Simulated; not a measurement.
In r²SCAN in a plane-wave PAW code, MgSb2O6 in the tetragonal phase (P4_2/mnm; Mg on 2a, Sb on 4e, O on 8j, O on 4f) relaxes to a = 4.667 Å, c = 9.265 Å. Mg has 6 nearest neighbours from 2.05 Å (octahedral); O on 8j has 3 nearest neighbours from 1.98 Å (trigonal planar); O on 4f has 3 nearest neighbours from 2.00 Å (trigonal planar). Its formation energy from the elements is -1.93 eV/atom, with no fitted shifts.

It is gapped at this level: 2.11 eV (direct). The valence maximum lies at Γ and the conduction minimum at Γ.

The workflow started from a Materials Project entry (that database holds measured and hypothetical structures alike); the Crystallography Open Database files this formula in space group No. 136, but the cells were not matched. Whether it is the stable phase at ambient conditions was not checked. The cell was relaxed with r²SCAN under the symmetry of its start; whether a distortion lowers the energy is not shown. The references are the lowest solids computed at this level, not always the standard phases (solids in place of the gases). Spin–orbit coupling is left out wherever it is not named.

Potentials: the later of the program's two PAW sets.
